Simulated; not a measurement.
A run. Input:

Input:
```yaml
crystal:
  lattice:
    - [3.8740705506, 0.0, 0.0]
    - [-1.9370352753, 3.3550435129, 0.0]
    - [0.0, 0.0, 4.7941176462]
  atoms:
    - { symbol: Co, position: [0.6666666667, 0.3333333333, 0.242185884] }
    - { symbol: Co, position: [0.6666666667, 0.3333333333, 0.757814116] }
    - { symbol: Co, position: [0.0, 0.0, 0.5] }
    - { symbol: Ge, position: [0.0, 0.0, 0.0] }
    - { symbol: Ge, position: [0.3333333333, 0.6666666667, 0.5] }
kpoints:
  mp_grid: { grid: [12, 12, 9] }
  band_path:
    path:
      - [[0.0, 0.0, 0.0], [0.5, 0.0, 0.0], [0.3333333333, 0.3333333333, 0.0], [0.0, 0.0, 0.0], [0.0, 0.0, 0.5], [0.5, 0.0, 0.5], [0.3333333333, 0.3333333333, 0.5], [0.0, 0.0, 0.5]]  # Γ-M-K-Γ-A-L-H-A
      - [[0.5, 0.0, 0.5], [0.5, 0.0, 0.0]]  # L-M
      - [[0.3333333333, 0.3333333333, 0.5], [0.3333333333, 0.3333333333, 0.0]]  # H-K
    npoints: 12
basis: { xc_grid: 2 }
hamiltonian:
  xc: pbesol
  pseudopotentials: { kind: paw }
magnetization: { spin_polarized: true }
scf:
  n_extra_bands: 11
  convergence: { dr2_threshold: 0.0000000001 }
  occupations: { method: gaussian, width: 0.05 }
checkpoint: { write: metal.run }
output:
  forces: true
  stress: true
  eigenvalues: true
  cutoff_correction: 700 eV
  dos:
    e_range: [-15.0, 12.0]
    de: 0.05
    nscf_kmesh: { grid: [19, 19, 13] }
    projected: { site_lists: { cell: [Co, Ge] } }
```

Output (shortened):

```
Pseudopotential: Co, paw, valence charge 17
Pseudopotential: Ge, paw, valence charge 14
Functional definition: PBEsol
Crystal: 5 atoms, lattice volume = 62.312 Å³
Basis set: ecut = 420 eV, 1241 PW (Γ), exchange–correlation on 54×54×72 points (8 copies of the dense FFT grid, shifted against one another)
Bands: 51, of which v1, the nominal top of the filled ones, is band 40 counted from 1 (39 counted from 0)
Symmetry: 12 space group operations
Space group: P-6m2 (ITA 187), of the structure as read, at distance tolerance 4.0e-5 Å
k-points: 95 of 1296 (time reversal used)
iter 1 solved again at ethr=2.87e-3 eV; its pass at ethr=3.10e-3 eV (dr2=2.27e0 eV) is discarded
SCF iter   1: F=—  HF=-23779.619902 eV  |F-HF|=—  |Δ(HF+E_count)|=         —  Δρ=5.34e-2 (↑2.39e-2 ↓5.34e-2)  dr2=2.29e0  dr2_m=2.62e-1  M=2.201 μB ∫|m|=2.444 μB  β_m=0.30  ethr=2.87e-3  ⟨swp⟩=1.1  Hψ=43562  notcnv=0
Mixer restart at iter 1: flushing history
preconditioner: auto → Kerker (q_TF=auto, 2.838 Å⁻¹)
spin=Collinear: Kerker preconditioning applied to the charge; magnetization (m = ρ↑ − ρ↓) channel mixes plain (no charge-response kernel on spin).
SCF iter   2: F=—  HF=-23781.819351 eV  |F-HF|=—  |Δ(HF+E_count)|=    2.20e0  Δρ=2.48e-2 (↑2.45e-2 ↓2.48e-2)  dr2=1.63e0  dr2_m=1.28e-1  M=2.156 μB ∫|m|=2.421 μB  β_m=0.42  ethr=2.87e-3  ⟨swp⟩=2.0  Hψ=11863  notcnv=0
SCF iter   3: F=—  HF=-23784.683806 eV  |F-HF|=—  |Δ(HF+E_count)|=    2.86e0  Δρ=1.93e-2 (↑1.93e-2 ↓1.79e-2)  dr2=1.48e0  dr2_m=2.45e-2  M=2.042 μB ∫|m|=2.320 μB  β_m=0.71  ethr=2.07e-3  ⟨swp⟩=2.0  Hψ=12250  notcnv=0  defer=566
SCF iter   4: F=—  HF=-23786.905569 eV  |F-HF|=—  |Δ(HF+E_count)|=    2.22e0  Δρ=1.77e-2 (↑1.31e-2 ↓1.77e-2)  dr2=8.41e-1  dr2_m=4.28e-3  M=1.839 μB ∫|m|=2.136 μB  β_m=0.78  ethr=1.87e-3  ⟨swp⟩=2.1  Hψ=13731  notcnv=0  defer=913
SCF iter   5: F=—  HF=-23786.711366 eV  |F-HF|=—  |Δ(HF+E_count)|=   1.94e-1  Δρ=2.01e-2 (↑1.64e-2 ↓2.01e-2)  dr2=4.83e-1  dr2_m=3.51e-3  M=1.792 μB ∫|m|=2.079 μB  β_m=0.62  ethr=1.06e-3  ⟨swp⟩=2.9  Hψ=16526  notcnv=0  defer=964
SCF iter   6: F=—  HF=-23786.704748 eV  |F-HF|=—  |Δ(HF+E_count)|=   6.62e-3  Δρ=1.30e-2 (↑8.88e-3 ↓1.30e-2)  dr2=1.76e-1  dr2_m=3.02e-3  M=1.815 μB ∫|m|=2.104 μB  β_m=0.81  ethr=6.11e-4  ⟨swp⟩=2.0  Hψ=12894  notcnv=0  defer=957
SCF iter   7: F=—  HF=-23786.768181 eV  |F-HF|=—  |Δ(HF+E_count)|=   6.34e-2  Δρ=4.17e-3 (↑2.70e-3 ↓4.17e-3)  dr2=1.98e-2  dr2_m=5.57e-4  M=1.877 μB ∫|m|=2.173 μB  β_m=0.71  ethr=2.22e-4  ⟨swp⟩=2.4  Hψ=15794  notcnv=0  defer=952
SCF iter   8: F=—  HF=-23786.767967 eV  |F-HF|=—  |Δ(HF+E_count)|=   2.15e-4  Δρ=1.22e-3 (↑8.46e-4 ↓1.22e-3)  dr2=2.42e-3  dr2_m=2.06e-4  M=1.898 μB ∫|m|=2.198 μB  β_m=0.86  ethr=2.50e-5  ⟨swp⟩=2.0  Hψ=18045  notcnv=0  defer=954
SCF iter  20: F=-23786.769148 eV  HF=-23786.769148 eV  |F-HF|=8.37e-11  |Δ(HF+E_count)|=  4.00e-11  Δρ=2.27e-7 (↑1.92e-7 ↓2.27e-7)  dr2=7.79e-11  dr2_m=1.97e-13  M=1.907 μB ∫|m|=2.210 μB  ethr=1.00e-12  ⟨swp⟩=8.2  Hψ=38105  notcnv=0
SCF 1 converged in 20 iterations: F = -23786.769148 eV  dr2 = 7.79e-11
NSCF: frozen V_eff on 111 k-points
NSCF: frozen V_eff on 280 k-points
SCF converged after 20 iterations
Magnetization: 1.9069 μB (40.4534 up, 38.5466 down)
Absolute magnetization: 2.2104 μB (∫|ρ↑−ρ↓|, with the PAW one-centre terms)
Spin contamination: 0.0407 ħ² per cell (⟨S²⟩ above its minimum at these occupations)
Per-site moments (μB) at R_I (Å): [(0.8048832258079154, 0.9578807866195806), (0.8048832258079154, 0.9578807866195806), (0.4111619137642222, 0.9226369660437554), (-0.022980613289602925, 0.98878676452875), (-0.020166697467730196, 0.9226369660437554)]
Free energy (F): -23786.769148 eV
Harris-Foulkes:  -23786.769148 eV  (|F-HF|=8.37e-11)
Internal energy: -23786.764354 eV  (E = F + TS)
E sigma→0 (E₀):  -23786.766751 eV
Entropy (-TS):   -0.004794 eV (-0.959 meV/atom)
Estimated correction to a cutoff of 700 eV: -0.012884 eV
Fermi energy:    16.433373 eV
--- Per-component energies (eV) ---
  E_band       = -910.894396
  E_kinetic    = 1596.443574
  E_local      = -13609.175227  (includes V_loc(G=0)·N_el)
  E_nonlocal   = 2219.929289
  E_hartree    = 5867.447090
  E_xc         = -626.800489
  E_vxc        = -747.965527  (∫ρ·V_xc dr)
  E_paw        = -8415.611234  (= ΣΔE_a)
  E_vpaw       = -2105.020543  (= ΣTr[D̂ρ^β])
  E_aug_tail   = 0.000848  (compensation charges beyond the density's cutoff)
  E_ewald      = -10821.399336
  E_core_change = 2.401130  (= ΣΔE_core)
  E_smearing   = -0.004794  (= −TS)
  E_closure    =  0.000000  (closes the sum)
  Σ components = -23786.769148   (vs F -23786.769148, Δ=0.00e0)
  [band-id]    e_kinetic+e_local+e_nonlocal+2·e_hartree+e_vxc+e_vpaw+e_augmentation_tail = -910.893406   (vs E_band -910.894396, Δ=9.90e-4)
--- Forces (eV/Å), atoms counted from 1 ---
  atom   1  Co     0.00000000     0.00000000    -0.00012115
  atom   2  Co     0.00000000     0.00000000     0.00012115
  atom   3  Co     0.00000000     0.00000000     0.00000000
  atom   4  Ge     0.00000000     0.00000000     0.00000000
  atom   5  Ge     0.00000000     0.00000000     0.00000000
  max |Σ_I F_I| component: 2.22e-16 eV/Å
--- Stress (GPa, compression-positive) ---
        0.004173       0.000000       0.000000
        0.000000       0.004173       0.000000
        0.000000       0.000000       0.001312
  P = ⅓ Tr σ = 0.0032 GPa (0.032 kbar)
--- Band table (eV; the first three rows and the last of 190) ---
  k-point 0 ↑: bands = ["-78.4925", "-78.4583", "-78.3219", "-42.3248", "-42.0592", "-41.8409", "-41.8409", "-41.7600", "-41.7556", "-41.7556", "-41.7453", "-41.7453", "-8.0757", "-8.0356", "-8.0356", "-7.9735", "-7.9735", "-7.8937", "-7.8714", "-7.8714", …
  k-point 1 ↑: bands = ["-78.4916", "-78.4592", "-78.3219", "-42.3176", "-42.0665", "-41.8402", "-41.8402", "-41.7602", "-41.7590", "-41.7590", "-41.7425", "-41.7425", "-8.0756", "-8.0354", "-8.0354", "-7.9737", "-7.9737", "-7.8927", "-7.8714", "-7.8714", …
  k-point 2 ↑: bands = ["-78.4890", "-78.4619", "-78.3218", "-42.2970", "-42.0872", "-41.8383", "-41.8383", "-41.7651", "-41.7651", "-41.7605", "-41.7384", "-41.7384", "-8.0753", "-8.0349", "-8.0349", "-7.9745", "-7.9745", "-7.8902", "-7.8713", "-7.8713", …
  k-point 94 ↓: bands = ["-77.8263", "-77.5298", "-77.5165", "-41.3434", "-41.3429", "-41.2572", "-41.1788", "-41.0784", "-40.9115", "-40.9068", "-40.9002", "-40.8932", "-8.0728", "-8.0446", "-8.0430", "-7.9877", "-7.9828", "-7.8854", "-7.8793", "-7.8781", …
```

Cost: around 3 core-minutes (rough) on shared cores.

The workflow started from a Materials Project entry (that database holds measured and hypothetical structures alike); the Crystallography Open Database copy checked does not list it. Its standing as an ambient phase is unchecked. The PBEsol relaxation kept the symmetry of its start; its stability against distortions is not shown here. The final state is ferromagnetic, chosen from 4 collinear starts compared on coarse meshes (ties went to the first, and starts can fall back to one state), not a proven ground state. The run started spin-polarised, from site moments left out of the input above. Spin–orbit coupling is left out wherever it is not named.

Potentials: the later of the program's two PAW sets.

The program is a plane-wave DFT code.
